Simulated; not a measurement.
HfSO:
```cif
data_Hf4O4S4
_chemical_formula_sum 'Hf4 S4 O4'
_space_group_name_H-M_alt 'P 1'
_space_group_IT_number 1
_cell_length_a 5.68060
_cell_length_b 5.68060
_cell_length_c 5.68060
_cell_angle_alpha 90.000
_cell_angle_beta 90.000
_cell_angle_gamma 90.000
loop_
_space_group_symop_operation_xyz
  'x, y, z'
loop_
_atom_site_label
_atom_site_type_symbol
_atom_site_fract_x
_atom_site_fract_y
_atom_site_fract_z
_atom_site_occupancy
Hf1 Hf 0.67995 0.82005 0.17995 1
Hf2 Hf 0.82005 0.17995 0.67995 1
Hf3 Hf 0.17995 0.67995 0.82005 1
Hf4 Hf 0.32005 0.32005 0.32005 1
S1 S 0.91880 0.41880 0.08120 1
S2 S 0.58120 0.58120 0.58120 1
S3 S 0.41880 0.08120 0.91880 1
S4 S 0.08120 0.91880 0.41880 1
O1 O 0.40481 0.59519 0.09519 1
O2 O 0.09519 0.40481 0.59519 1
O3 O 0.90481 0.90481 0.90481 1
O4 O 0.59519 0.09519 0.40481 1
```

Relaxed with r²SCAN.

Task: Decompose the optical modes at the zone centre into irreducible representations, and say which are infrared and Raman allowed.

Result: Point group 23: Γ_opt = 3A + 3E + 8T. Infrared: T. Raman: A, E, T.

Task: Assign frequencies (DFPT, plane-wave PAW r²SCAN; without the LO–TO term).

Result: E 108, A 123, T 133, T 196, T 237, T 250, A 256, E 259, T 280, A 319, T 366, E 515, T 525, T 597 cm⁻¹.

Space group P2_13. The workflow started from a Materials Project entry (that database holds measured and hypothetical structures alike); the Crystallography Open Database copy checked does not list it. Its standing as an ambient phase is unchecked. The r²SCAN relaxation kept the symmetry of its start; its stability against distortions is not shown here. No spin polarisation was allowed. Scalar-relativistic: spin–orbit coupling is off unless named, which matters more the heavier the elements.

Potentials: the later of the program's two PAW sets.
